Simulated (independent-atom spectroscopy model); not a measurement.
## Angle-resolved photoemission from 3.5 nm Ni on Si

Model calculation of the angle-resolved photoelectron peak ratio of a uniform film on a substrate, with effective attenuation lengths from TPP-2M inelastic mean free paths (nominal band gaps) corrected for elastic scattering by the single-scattering albedo, Dirac-Hartree-Slater cross sections, magic-angle geometry in the dipole approximation. Angles are from the surface normal. Film Ni (8.83 g/cm³) on Si (2.33 g/cm³), photon energy 5414.7 eV, peaks Ni 2s (film) and Si 1s (substrate).

Attenuation lengths: 4.47 nm for the film peak in the film, 3.71 nm for the substrate peak in the film and 6.42 nm in the substrate.

The ratio is R = R∞·[1 − exp(−d/(L_f cos θ))]/exp(−d/(L_s cos θ)), with L_f and L_s the first two lengths and R∞ = 0.8303 the ratio of the bulk signals, which holds the third.

| emission angle (°) | film/substrate ratio |
| --- | --- |
| 0 | 1.16 |
| 10 | 1.19 |
| 20 | 1.28 |
| 30 | 1.47 |
| 40 | 1.82 |
| 45 | 2.11 |
| 50 | 2.54 |
| 55 | 3.20 |
